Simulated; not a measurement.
Values for one crystal, relaxed and computed with an electronic-structure code at the r²SCAN level (PAW); other levels are named.

| Quantity | Value |
|---|---|
| Volume per atom | 13.35 Å³ |
| Electronic character | metallic (no gap) |
| Formation energy from the elements (no fitted shifts) | -0.41 eV/atom |
| Density of states at the Fermi level | 0.58 states/eV per atom (mean over ±0.08 eV) |

**Question.** Which compound is it?
(A) TiCo, CsCl type
(B) TiPd2, Immm (Ti on 2a, Pd on 4i)
(C) LiCd, Fd-3m (Li on 8a, Cd on 8b)
(D) Ti2Ga, P6_3/mmc (Ti on 2d, Ti on 2a, Ga on 2c)

**Answer.** A, TiCo, CsCl type

Space group Pm-3m (CsCl type). The cell was relaxed with r²SCAN under the symmetry of its start, as lowered by the spin order. The final state is ferrimagnetic, chosen from 4 collinear starts compared on coarse meshes (ties went to the first, and starts can fall back to one state), not a proven ground state. Other orbital occupations within this spin state were not tried. The references are the lowest solids computed at this level, not always the standard phases.

Potentials: the later of the program's two PAW sets.
